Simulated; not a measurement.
Crystals of one structure type (diamond) and one family of elements, relaxed and computed with DFT-PBE with PAW potentials.

| crystal | V (Å³/atom) | B₀ by P(V) fit (GPa) |
|---|---|---|
| Rh | 20.93 | ? |
| Pd | 24.49 | 66.3 |
| Ag | 30.05 | 30.3 |
| Zr | 30.92 | 36.8 |
| Y | 43.65 | 9.8 |

Problem. Fit a straight line to ln B₀ against ln V and predict the withheld value.

Solution. Least squares on the 4 shown rows: ln B₀ = -3.30 × ln V + (14.766), with a scatter of 10 %. For Rh this gives 113. The run itself gave 129, higher than the line by somewhat more than the scatter; Rh lies outside the range of volumes fitted.

Typed or built starts, not in the databases checked: Rh, diamond; Pd, diamond; Ag, diamond; Zr, diamond; Y, diamond. Not the usual ambient phase: Rh, diamond; Pd, diamond; Ag, diamond; Zr, diamond; Y, diamond. Began spin-polarised and lost the moments: Rh, diamond. All cells were relaxed under the symmetry of their starts (and spin orders); stability against distortions was not tested throughout. Rows with no word on spin ran without spin polarisation. Spin–orbit coupling is left out wherever it is not named.

Potentials: the earlier of the program's two PAW sets.
